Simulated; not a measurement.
A run. Input:

Input:
```yaml
crystal:
  lattice:
    - [4.7814227545, 0.0, 0.0]
    - [-2.3907113773, 4.1408335717, 0.0]
    - [0.0, 0.0, 6.5552543389]
  atoms:
    - { symbol: Ta, position: [0.0, 0.5, 0.1666666667] }
    - { symbol: Ta, position: [0.5, 0.0, 0.5] }
    - { symbol: Ta, position: [0.5, 0.5, 0.8333333333] }
    - { symbol: Si, position: [0.8418210531, 0.6836421062, 0.5] }
    - { symbol: Si, position: [0.1581789469, 0.8418210531, 0.8333333333] }
    - { symbol: Si, position: [0.3163578938, 0.1581789469, 0.1666666667] }
    - { symbol: Si, position: [0.1581789469, 0.3163578938, 0.5] }
    - { symbol: Si, position: [0.8418210531, 0.1581789469, 0.8333333333] }
    - { symbol: Si, position: [0.6836421062, 0.8418210531, 0.1666666667] }
kpoints:
  mp_grid: { grid: [10, 10, 6] }
  band_path:
    path:
      - [[0.0, 0.0, 0.0], [0.5, 0.0, 0.0], [0.3333333333, 0.3333333333, 0.0], [0.0, 0.0, 0.0], [0.0, 0.0, 0.5], [0.5, 0.0, 0.5], [0.3333333333, 0.3333333333, 0.5], [0.0, 0.0, 0.5]]  # Γ-M-K-Γ-A-L-H-A
      - [[0.5, 0.0, 0.5], [0.5, 0.0, 0.0]]  # L-M
      - [[0.3333333333, 0.3333333333, 0.5], [0.3333333333, 0.3333333333, 0.0]]  # H-K
    npoints: 12
hamiltonian:
  xc: r2scan
  pseudopotentials: { paw: { folder: ./paw }, kind: paw }
scf:
  n_extra_bands: 18
  convergence: { dr2_threshold: 0.0000000001 }
  occupations: { method: gaussian, width: 0.05 }
checkpoint: { write: metal.run }
output:
  forces: true
  stress: true
  eigenvalues: true
  cutoff_correction: 700 eV
  dos:
    e_range: [-15.0, 12.0]
    de: 0.05
    nscf_kmesh: { grid: [15, 15, 10] }
    projected: { site_lists: { cell: [Si, Ta] } }
```

Output (shortened):

```
Pseudopotential: Ta, paw, valence charge 13
Pseudopotential: Si, paw, valence charge 4
Functional definition: r2SCAN
Crystal: 9 atoms, lattice volume = 129.788 Å³
Basis set: ecut = 500 eV, 3269 PW (Γ), exchange–correlation on 144×144×192 points (64 copies of the dense FFT grid, shifted against one another)
Bands: 50, of which v1, the nominal top of the filled ones, is band 32 counted from 1 (31 counted from 0)
Symmetry: 12 space group operations
Space group: P6222 (ITA 180), of the structure as read, at distance tolerance 5.1e-5 Å
k-points: 56 of 600 (time reversal used)
iter 1 solved again at ethr=3.04e-3 eV; its pass at ethr=3.10e-3 eV (dr2=1.91e0 eV) is discarded
SCF iter   1: F=—  HF=-33673.769359 eV  |F-HF|=—  |Δ(HF+E_count)|=         —  Δρ=3.73e-2  dr2=1.90e0  dr2_τ=9.74e-2  ethr=3.04e-3  ⟨swp⟩=2.8  Hψ=16858  notcnv=0
preconditioner: auto → Resta (q_TF=auto, 2.419 Å⁻¹)
SCF iter   2: F=—  HF=-33673.988300 eV  |F-HF|=—  |Δ(HF+E_count)|=   2.19e-1  Δρ=2.33e-2  dr2=5.90e-1  dr2_τ=7.99e-3  ethr=3.02e-3  ⟨swp⟩=2.0  Hψ=3819  notcnv=0
preconditioner: auto → Kerker (q_TF=auto, 2.419 Å⁻¹)
SCF iter   3: F=—  HF=-33674.019576 eV  |F-HF|=—  |Δ(HF+E_count)|=   3.13e-2  Δρ=4.39e-3  dr2=2.30e-2  dr2_τ=1.20e-2  ethr=9.37e-4  ⟨swp⟩=3.1  Hψ=5414  notcnv=0  defer=27
SCF iter   4: F=—  HF=-33674.023161 eV  |F-HF|=—  |Δ(HF+E_count)|=   3.59e-3  Δρ=7.59e-4  dr2=5.64e-4  dr2_τ=3.56e-5  ethr=3.65e-5  ⟨swp⟩=2.1  Hψ=4832  notcnv=0  defer=69
SCF iter   5: F=—  HF=-33674.023867 eV  |F-HF|=—  |Δ(HF+E_count)|=   7.06e-4  Δρ=2.17e-4  dr2=5.95e-5  dr2_τ=6.18e-7  ethr=8.95e-7  ⟨swp⟩=2.0  Hψ=3785  notcnv=0  defer=69
SCF iter   6: F=—  HF=-33674.023974 eV  |F-HF|=—  |Δ(HF+E_count)|=   1.07e-4  Δρ=4.42e-5  dr2=3.23e-6  dr2_τ=8.17e-8  ethr=9.44e-8  ⟨swp⟩=2.0  Hψ=3790  notcnv=0  defer=69
SCF iter   7: F=—  HF=-33674.023979 eV  |F-HF|=—  |Δ(HF+E_count)|=   4.55e-6  Δρ=9.46e-6  dr2=2.26e-7  dr2_τ=1.14e-8  ethr=5.13e-9  ⟨swp⟩=2.0  Hψ=3734  notcnv=0  defer=69
SCF iter   8: F=—  HF=-33674.023979 eV  |F-HF|=—  |Δ(HF+E_count)|=   2.92e-9  Δρ=1.21e-6  dr2=1.86e-9  dr2_τ=1.15e-10  ethr=3.59e-10  ⟨swp⟩=2.2  Hψ=3666  notcnv=0  defer=69
SCF iter   9: F=-33674.023979 eV  HF=-33674.023979 eV  |F-HF|=3.64e-11  |Δ(HF+E_count)|=   1.06e-9  Δρ=2.10e-7  dr2=4.32e-11  dr2_τ=7.56e-13  ethr=1.00e-12  ⟨swp⟩=8.3  Hψ=12373  notcnv=0
SCF 1 converged in 9 iterations: F = -33674.023979 eV  dr2 = 4.32e-11
NSCF: frozen V_eff on 111 k-points
NSCF: frozen V_eff on 162 k-points
SCF converged after 9 iterations
Free energy (F): -33674.023979 eV
Harris-Foulkes:  -33674.023979 eV  (|F-HF|=3.64e-11)
Internal energy: -33674.021529 eV  (E = F + TS)
E sigma→0 (E₀):  -33674.022754 eV
Entropy (-TS):   -0.002449 eV (-0.272 meV/atom)
Estimated correction to a cutoff of 700 eV: -0.011054 eV
Fermi energy:    15.216432 eV
--- Per-component energies (eV) ---
  E_band       = -301.214791
  E_kinetic    = 1448.583064
  E_local      = -2312.873096  (includes V_loc(G=0)·N_el)
  E_nonlocal   = 96.257311
  E_hartree    = 919.834101
  E_xc         = -1243.740856
  E_vxc        = -1102.129105  (∫ρ·V_xc dr)
  E_paw        = -28108.579001  (= ΣΔE_a)
  E_vpaw       = -322.831414  (= ΣTr[D̂ρ^β])
  E_aug_tail   = 0.000279  (compensation charges beyond the density's cutoff)
  E_vtau       = 52.109952  (kinetic-family band-sum trace: ∫τ·v_τ [+ j·A + Jᵃ·Aᵃ] dr)
  E_ewald      = -4470.775121
  E_core_change = -2.728212  (= ΣΔE_core)
  E_smearing   = -0.002449  (= −TS)
  E_closure    = 0.000000  (closes the sum)
  Σ components = -33674.023979   (vs F -33674.023979, Δ=0.00e0)
  [band-id]    e_kinetic+e_local+e_nonlocal+2·e_hartree+e_vxc+e_vpaw+e_augmentation_tail+e_vtau = -301.214805   (vs E_band -301.214791, Δ=-1.39e-5)
--- Forces (eV/Å), atoms counted from 1 ---
  atom   1  Ta     0.00000000     0.00000000     0.00000000
  atom   2  Ta     0.00000000     0.00000000     0.00000000
  atom   3  Ta     0.00000000     0.00000000     0.00000000
  atom   4  Si     0.00000000    -0.00006942     0.00000000
  atom   5  Si     0.00006012    -0.00003471     0.00000000
  atom   6  Si     0.00006012     0.00003471     0.00000000
  atom   7  Si     0.00000000     0.00006942     0.00000000
  atom   8  Si    -0.00006012     0.00003471     0.00000000
  atom   9  Si    -0.00006012    -0.00003471     0.00000000
  max |Σ_I F_I| component: 3.44e-17 eV/Å
--- Stress (GPa, compression-positive) ---
        0.003739       0.000000       0.000000
        0.000000       0.003739       0.000000
        0.000000       0.000000       0.001083
  P = ⅓ Tr σ = 0.0029 GPa (0.029 kbar)
--- Band table (eV; the first three rows and the last of 56) ---
  k-point 0: bands = ["-54.3101", "-54.2925", "-54.2925", "-20.3505", "-20.3443", "-20.3443", "-20.2792", "-20.2792", "-20.1712", "-20.1678", "-20.1646", "-20.1646", "0.9949", "4.5344", "4.5344", "8.1800", "8.9410", "8.9410", "8.9635", "8.9635", "10.1610", …
  k-point 1: bands = ["-54.3094", "-54.2963", "-54.2894", "-20.3724", "-20.3454", "-20.3086", "-20.2833", "-20.2799", "-20.1814", "-20.1755", "-20.1734", "-20.1461", "1.1106", "3.5947", "5.4781", "8.2779", "8.6577", "8.8633", "9.2730", "9.3443", "10.1227", …
  k-point 2: bands = ["-54.3073", "-54.3004", "-54.2874", "-20.3903", "-20.3310", "-20.2911", "-20.2872", "-20.2690", "-20.1975", "-20.1884", "-20.1789", "-20.1326", "1.4521", "2.7307", "6.3415", "8.4705", "8.5575", "8.9832", "9.0044", "9.5903", "10.0150", …
  k-point 55: bands = ["-54.3041", "-54.2965", "-54.2943", "-20.3949", "-20.3649", "-20.3644", "-20.2634", "-20.2474", "-20.2007", "-20.1628", "-20.1611", "-20.1371", "3.9599", "3.9955", "4.7845", "5.6445", "5.7623", "6.8964", "9.5245", "9.7063", "10.3386", …
```

Cost: around 7 core-minutes (rough) on shared cores.

Space group P6_222. The r²SCAN relaxation kept the symmetry of its start. The run is not spin-polarised. Scalar-relativistic: spin–orbit coupling is off unless named, which matters more the heavier the elements.

Potentials: the earlier of the program's two PAW sets. The files were generated under PBE; for other functionals the program regenerates the frozen cores, and for LDA and PBEsol the local potential too.

The program is a plane-wave DFT code.
